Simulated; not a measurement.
Ga₃As₂P and its competing phases

The calculation used an electronic-structure code, DFT PBE, scalar-relativistic, plane waves, PAW. Settings: cutoff 420 eV, Γ-centred meshes spaced at most about 0.3 Å⁻¹ (2π included), Gaussian smearing. No spin polarisation.

Formation energies are uncorrected and refer to the elements' standard structures at the same level. The references include black phosphorus.

All energies are static (0 K, no zero-point motion). The reference forms of As and P are held partly by dispersion forces, which this level lacks.

The competitors are the elements and 5 reference phases of this chemical system (from databases or known types: AsP, Ga2AsP, Ga3As, GaAs, GaP), relaxed at the same level; other known phases may be missing.

The candidate was reached from: P and As ordered on wurtzite sites.

```
CELL_PARAMETERS angstrom
3.99198 0.00000 0.00000
-1.99599 3.45716 0.00000
0.00000 0.00000 19.75186
ATOMIC_POSITIONS crystal
Ga 0.66667 0.33333 0.16671
Ga 0.66667 0.33333 0.49672
Ga 0.66667 0.33333 0.83668
Ga 0.33333 0.66667 0.99672
Ga 0.33333 0.66667 0.33668
Ga 0.33333 0.66667 0.66671
P 0.66667 0.33333 0.95812
P 0.33333 0.66667 0.45812
As 0.66667 0.33333 0.29273
As 0.66667 0.33333 0.62304
As 0.33333 0.66667 0.12304
As 0.33333 0.66667 0.79273
```

The lowest competing mixture at this composition:

```csv
phase,space group,source,share of atoms,ΔE_f (eV/atom)
GaAs,F-43m (No. 216),COD,0.6667,-0.352
GaP,F-43m (No. 216),Materials Project,0.3333,-0.432
```

**Question.** What are the hull's energy here, the candidate's formation energy and its margin?

**Answer.** The hull lies at -0.379 eV/atom, the weighted sum of the last column. The candidate has -0.359 eV/atom, which is 20 meV/atom above it. The candidate matches no cell in the subsets of the Crystallography Open Database and the Materials Project at hand. Such a margin is small enough for a metastable phase. Whether it is a true minimum wasn't tested by phonons.
